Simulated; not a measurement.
Input:

Input:
```yaml
crystal:
  lattice:
    - [0.0, 2.58, 2.58]
    - [2.58, 0.0, 2.58]
    - [2.58, 2.58, 0.0]
  atoms:
    - { symbol: Ce, position: [0.0, 0.0, 0.0], spin: 1.0 }
kpoints:
  mp_grid: { grid: [11, 11, 11] }
basis: { xc_grid: 2 }
hamiltonian:
  xc: lda
  pseudopotentials: { paw: { folder: ./paw }, kind: paw }
magnetization: { spin_polarized: true }
scf:
  occupations: { method: gaussian, width: 0.1 }
relax:
  f_tol: 0.02
  max_steps: 150
  cell: {}
output: { eigenvalues: true, populations: true }
```

Output (shortened):

```
Ce: projections on atomic orbitals take those of the free atom [Kr 4d10] 4f1 5s2 5p6 5d1 6s2, of charge +0.00 (hamiltonian.pseudopotentials.projection_atoms) …
Pseudopotential: Ce, paw, valence charge 12
Functional definition: SPW92
Crystal: 1 atoms, lattice volume = 34.347 Å³
Basis set: ecut = 420 eV, 645 PW (Γ), exchange–correlation on 50×50×50 points (8 copies of the dense FFT grid, shifted against one another)
Bands: 16, of which v1, the nominal top of the filled ones, is band 6 counted from 1 (5 counted from 0)
Symmetry: 48 space group operations
Space group: Fm-3m (ITA 225), of the structure as read, at distance tolerance 3.3e-5 Å
k-points: 56 of 1331
Starting moments: Σ|m| = 1 μB on 1 of 1 site
Mixer restart at iter 1: flushing history
the search or the solves at the SCF's close seem to have found levels that the self-consistency loop had missed (the run counts 1) …
SCF 1 converged in 12 iterations: F = -6397.347749 eV  dr2 = 9.79e-10
relax step   1: F+E_penalty+E_count = -6397.34774872 eV  Δ(F+E_penalty+E_count) = +0.000e0 eV  max|allowed force component| = 0.000e0 eV/Å  Δτ_max = 0.0000 Å  P = -9.586 GPa  Ω = 34.347 Å³  (12 SCF iters, dr2 threshold 1.00e-7 eV, accepted)
Crystal: 1 atoms, lattice volume = 29.565 Å³
Basis set: ecut = 420 eV, 561 PW (Γ), exchange–correlation on 50×50×50 points (8 copies of the dense FFT grid, shifted against one another)
Starting moments: Σ|m| = 1 μB on 1 of 1 site; this step starts from the density that it was given
WARN: the starting moments were not kept: the SCF closed with an absolute magnetisation of 2.4e-6 μB, where they sum to 1 μB in size (1 site) …
SCF 2 converged in 9 iterations: F = -6397.624562 eV  dr2 = 5.51e-9
relax step   2: F+E_penalty+E_count = -6397.62456232 eV  Δ(F+E_penalty+E_count) = -2.768e-1 eV  max|allowed force component| = 0.000e0 eV/Å  Δτ_max = 0.0000 Å  P = -8.355 GPa  Ω = 29.565 Å³  energy of the carried Pulay correction = +1.682e-4 eV  (9 SCF iters, …
Crystal: 1 atoms, lattice volume = 25.248 Å³
Basis set: ecut = 420 eV, 531 PW (Γ), exchange–correlation on 50×50×50 points (8 copies of the dense FFT grid, shifted against one another)
the starting moments were not kept: the SCF closed with an absolute magnetisation of 2.1e-6 μB, where they sum to 1 μB in size (1 site) …
SCF 3 converged in 9 iterations: F = -6397.801259 eV  dr2 = 2.11e-8
relax step   3: F+E_penalty+E_count = -6397.80125885 eV  Δ(F+E_penalty+E_count) = -1.767e-1 eV  max|allowed force component| = 0.000e0 eV/Å  Δτ_max = 0.0000 Å  P = -4.076 GPa  Ω = 25.248 Å³  energy of the carried Pulay correction = +3.433e-4 eV  (9 SCF iters, …
Crystal: 1 atoms, lattice volume = 22.178 Å³
Basis set: ecut = 420 eV, 411 PW (Γ), exchange–correlation on 50×50×50 points (8 copies of the dense FFT grid, shifted against one another)
the starting moments were not kept: the SCF closed with an absolute magnetisation of 2.3e-7 μB, where they sum to 1 μB in size (1 site) …
SCF 4 converged in 9 iterations: F = -6397.824327 eV  dr2 = 1.72e-8
relax step   4: F+E_penalty+E_count = -6397.82432703 eV  Δ(F+E_penalty+E_count) = -2.307e-2 eV  max|allowed force component| = 0.000e0 eV/Å  Δτ_max = 0.0000 Å  P = +2.477 GPa  Ω = 22.178 Å³  energy of the carried Pulay correction = +4.841e-4 eV  (9 SCF iters, …
Crystal: 1 atoms, lattice volume = 23.246 Å³
Basis set: ecut = 420 eV, 459 PW (Γ), exchange–correlation on 50×50×50 points (8 copies of the dense FFT grid, shifted against one another)
the starting moments were not kept: the SCF closed with an absolute magnetisation of 1.5e-6 μB, where they sum to 1 μB in size (1 site) …
SCF 5 converged in 8 iterations: F = -6397.830851 eV  dr2 = 6.66e-9
relax step   5: F+E_penalty+E_count = -6397.83085083 eV  Δ(F+E_penalty+E_count) = -6.524e-3 eV  max|allowed force component| = 0.000e0 eV/Å  Δτ_max = 0.0000 Å  P = -0.375 GPa  Ω = 23.246 Å³  energy of the carried Pulay correction = +4.334e-4 eV  (8 SCF iters, …
Crystal: 1 atoms, lattice volume = 23.093 Å³
the starting moments were not kept: the SCF closed with an absolute magnetisation of 2.2e-7 μB, where they sum to 1 μB in size (1 site) …
SCF 6 converged in 8 iterations: F = -6397.831044 eV  dr2 = 6.08e-10
relax step   6: F+E_penalty+E_count = -6397.83104422 eV  Δ(F+E_penalty+E_count) = -1.934e-4 eV  max|allowed force component| = 0.000e0 eV/Å  Δτ_max = 0.0000 Å  P = -0.013 GPa  Ω = 23.093 Å³  energy of the carried Pulay correction = +4.405e-4 eV  (8 SCF iters, …
Crystal: 1 atoms, lattice volume = 23.093 Å³
Basis set: ecut = 420 eV, 459 PW (Γ), exchange–correlation on 48×48×48 points (8 copies of the dense FFT grid, shifted against one another)
the starting moments were not kept: the SCF closed with an absolute magnetisation of 1.4e-9 μB, where they sum to 1 μB in size (1 site) …
SCF 7 converged in 7 iterations: F = -6397.830644 eV  dr2 = 9.92e-14
relax step   7: F+E_penalty+E_count = -6397.83064369 eV  Δ(F+E_penalty+E_count) = +4.005e-4 eV  max|allowed force component| = 0.000e0 eV/Å  Δτ_max = 0.0000 Å  P = -0.009 GPa  Ω = 23.093 Å³  stress off target by 9.42e-3 GPa  SCF on the basis re-selected at …
the relaxation's final electronic state is not compared with the one that a single-point calculation of its input finds at the relaxed geometry …
SCF converged after 7 iterations
Magnetization: 0.0000 μB (6.0000 up, 6.0000 down)
Absolute magnetization: 0.0000 μB (∫|ρ↑−ρ↓|, with the PAW one-centre terms)
Spin contamination: 0.0000 ħ² per cell (⟨S²⟩ above its minimum at these occupations)
Per-site moments (μB) at R_I (Å): [(1.8237894703943737e-10, 1.3185311300693867)]
Free energy (F): -6397.830644 eV
Harris-Foulkes:  -6397.830644 eV  (|F-HF|=1.82e-12)
Internal energy: -6397.821624 eV  (E = F + TS)
E sigma→0 (E₀):  -6397.826134 eV
Entropy (-TS):   -0.009020 eV (-9.020 meV/atom)
Fermi energy:    18.128280 eV
--- Per-component energies (eV) ---
  E_band       = 41.681318
  E_kinetic    = 240.105203
  E_local      = -256.004047  (includes V_loc(G=0)·N_el)
  E_nonlocal   = 115.646680
  E_hartree    = 103.531447
  E_xc         = -146.313056
  E_vxc        = -172.711410  (∫ρ·V_xc dr)
  E_paw        = -5403.674287  (= ΣΔE_a)
  E_vpaw       = -92.418009  (= ΣTr[D̂ρ^β])
  E_aug_tail   =  0.000000  (compensation charges beyond the density's cutoff)
  E_ewald      = -1051.548090
  E_core_change = 0.434526  (= ΣΔE_core)
  E_smearing   = -0.009020  (= −TS)
  E_closure    = 0.000000  (closes the sum)
  Σ components = -6397.830644   (vs F -6397.830644, Δ=0.00e0)
--- Forces (eV/Å), atoms counted from 1 ---
  atom   1  Ce     0.00000000     0.00000000     0.00000000
  max |Σ_I F_I| component: 0.0 eV/Å
--- Stress (GPa, compression-positive) ---
       -0.009418       0.000000       0.000000
        0.000000      -0.009418       0.000000
        0.000000       0.000000      -0.009418
  P = ⅓ Tr σ = -0.0094 GPa (-0.094 kbar)
--- Band table (eV; the first three rows and the last of 112) ---
  k-point 0 ↑: bands = ["-16.8732", "2.7610", "2.7610", "2.7610", "15.6788", "17.7691", "18.5370", "18.5370", "18.5370", "19.4746", "19.4746", "19.4746", "19.8215", "19.8215", "19.8215", "23.8384"]
  k-point 1 ↑: bands = ["-16.8131", "2.3645", "2.7176", "2.7176", "16.1126", "17.6375", "18.4928", "18.5514", "18.5514", "19.1806", "19.1806", "19.4770", "19.9189", "20.2695", "20.2695", "23.6725"]
  k-point 2 ↑: bands = ["-16.6472", "1.3994", "2.6039", "2.6039", "16.6338", "17.8323", "18.3764", "18.5955", "18.5955", "18.9272", "18.9272", "19.4834", "20.2796", "20.7215", "20.7215", "23.6102"]
  k-point 55 ↓: bands = ["-15.7572", "-0.0769", "0.1158", "1.2328", "16.6203", "18.0129", "18.2921", "18.3344", "18.9161", "18.9707", "19.2365", "19.3860", "19.9080", "20.8001", "23.1204", "27.9272"]
--- Relaxed structure (6 steps of the walk, 6 accepted, 1 SCFs on fresh bases) ---
  F+E_penalty+E_count = -6397.83064369 eV   max|allowed force component| = 0.000e0 eV/Å   (the final SCF, on the basis selected at the relaxed cell)
  cell:  # Å, volume = 23.0932 Å³
    - [0.0, 2.2602237655215154, 2.2602237655215154]
    - [2.2602237655215154, 0.0, 2.2602237655215154]
    - [2.2602237655215154, 2.2602237655215154, 0.0]
  atoms:
    - { symbol: Ce, position: [0.0, 0.0, 0.0] }
--- Löwdin populations: 1 site ---
  site symbol       q [e]    m [muB]
     0     Ce     11.9782     0.0000
  spilling = 0.001819 (of n_electrons = 12.000000)
```

Cost: around 27 core-seconds (rough) on shared cores.

The cell was relaxed with LDA under the symmetry of its start. The workflow began spin-polarised and lost its moments. The 4f shell is in the valence. No Hubbard U is applied. Scalar-relativistic: spin–orbit coupling is off unless named, which matters more the heavier the elements.

Potentials: the earlier of the program's two PAW sets. The files were generated under PBE; for other functionals the program regenerates the frozen cores, and for LDA and PBEsol the local potential too.

The program is a plane-wave DFT code.
